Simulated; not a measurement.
Mn3GeN (anti-perovskite, Pm-3m), PBEsol in a plane-wave PAW code, all energies at zero smearing, with the estimated change up to a 700 eV cutoff added, with one set of potentials and settings (totals compare only within such a set). Cell of 5 atoms (1 Ge, 1 N, 3 Mn): -16239.966 eV.

```tsv
element	reference phase	E (eV/atom)
Ge	Fd-3m, 2 atoms in the cell	-4253.4978
N	P2_13, 8 atoms in the cell	-378.4882
Mn	I-43m, 29 atoms in the cell, spin-polarised	-3868.8262
```

Formation energy per atom, worked out: (-16239.966 − 1×(-4253.4978) − 1×(-378.4882) − 3×(-3868.8262))/5 = -0.300 eV/atom (-29 kJ per mol of atoms), at 0 K, without zero-point energy or fitted corrections.

The start of the workflow was typed in or built on a structure type; neither database checked (COD, Materials Project) lists it. Whether it is the stable phase at ambient conditions was not checked. The cell was relaxed with PBEsol under the symmetry of its start; whether a distortion lowers the energy is not shown. Spin order of the final state: ferromagnetic, chosen from 4 collinear starts compared on coarse meshes (ties went to the first, and starts can fall back to one state), not a proven ground state. The volume moved by -16 % from the start of the relaxation. No Hubbard U is applied. The references are the lowest solids computed at this level, not always the standard phases (solids in place of the gases).

Potentials: the later of the program's two PAW sets.
